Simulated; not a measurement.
The start is a generated cell, BaF2 placed in the AFLOW prototype A2B_oP12_19_2a_a (as in Ag2Se). Cell shape, volume and atoms are optimised at zero target pressure with PBEsol (plane waves to 420 eV, PAW, scalar-relativistic). The first steps use a coarse 5×3×3 k-mesh.

Input geometry:
```
BaF2
1.0
    4.19381     0.00000     0.00000
    0.00000     6.83514     0.00000
    0.00000     0.00000     7.51459
F Ba
8 4
Direct
  0.28500   0.68000   0.56500
  0.21500   0.32000   0.06500
  0.71500   0.18000   0.93500
  0.78500   0.82000   0.43500
  0.75800   0.98500   0.69500
  0.74200   0.01500   0.19500
  0.24200   0.48500   0.80500
  0.25800   0.51500   0.30500
  0.35900   0.76100   0.86600
  0.14100   0.23900   0.36600
  0.64100   0.26100   0.63400
  0.85900   0.73900   0.13400
```

* **Outcome**: The space group goes from P2₁2₁2₁ (No. 19) to Pnma (No. 62); the end is AFLOW prototype A2B_oP12_62_2c_c (C23, as in PbCl2), with 12 atoms in the primitive cell
* **Optimiser moves**: 29

Final structure:

```cif
data_Ba4F8
_chemical_formula_sum 'F8 Ba4'
_space_group_name_H-M_alt 'Pnma'
_space_group_IT_number 62
_space_group_name_Hall '-P 2ac 2n'
_cell_length_a 6.64273
_cell_length_b 4.01341
_cell_length_c 7.85709
_cell_angle_alpha 90.000
_cell_angle_beta 90.000
_cell_angle_gamma 90.000
loop_
_atom_site_label
_atom_site_type_symbol
_atom_site_symmetry_multiplicity
_atom_site_Wyckoff_symbol
_atom_site_fract_x
_atom_site_fract_y
_atom_site_fract_z
_atom_site_occupancy
F1 F 4 c 0.35875 0.25000 0.42977 1
F2 F 4 c 0.02782 0.75000 0.33291 1
Ba1 Ba 4 c 0.24985 0.25000 0.11452 1
```

Final values are on a 4×7×4 k-mesh of the relaxed cell. The start holds a very short contact (Ba–F 2.00 Å). No spin polarisation in the result.

The run could not lose the symmetry of its start.

The first start was generated by placing the elements on the sites of a structure type. Materials Project lists a structure of BaF2 in the same space group, Pnma (No. 62); the sites were not compared with it, nor with measured phases. Known forms of BaF2 include space group No. 225.
